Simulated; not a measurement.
Question: Each is relaxed and computed with an electronic-structure code at the r²SCAN level (PAW). Which is the only metal?
(A) SiGe, Pmma (Si on 2e, Si on 2f, Ge on 2e, Ge on 2f)
(B) Fe2P2O7, P-1 (Pearson symbol aP11)
(C) LuCl3, P6_3/mmc (Lu on 2d, Cl on 6h)
(D) Fe2Ge, P6_3/mmc (Fe on 2a, Fe on 2c, Ge on 2d)

Answer: D, Fe2Ge, P6_3/mmc (Fe on 2a, Fe on 2c, Ge on 2d). Fe2Ge: metal; SiGe: gap 0.55 eV (indirect); Fe2P2O7: gap 1.12 eV (indirect); LuCl3: gap 4.16 eV. Spin orders computed, not proven ground states: Fe2Ge, P6_3/mmc (Fe on 2a, Fe on 2c, Ge on 2d) ferromagnetic; Fe2P2O7, P-1 (Pearson symbol aP11) ferromagnetic. Typed or built starts, not in the databases checked: SiGe, Pmma (Si on 2e, Si on 2f, Ge on 2e, Ge on 2f). Standing as an ambient phase not checked: Fe2Ge, P6_3/mmc (Fe on 2a, Fe on 2c, Ge on 2d); Fe2P2O7, P-1 (Pearson symbol aP11); LuCl3, P6_3/mmc (Lu on 2d, Cl on 6h). Weakly bound layers, chains or molecules computed without a dispersion correction, so cells and soft constants are ill determined: LuCl3, P6_3/mmc (Lu on 2d, Cl on 6h). All cells were relaxed under the symmetry of their starts (and spin orders); stability against distortions was not tested throughout. No Hubbard U is applied. Scalar-relativistic: spin–orbit coupling is off unless named, which matters more the heavier the elements.

Potentials: the later of the program's two PAW sets.
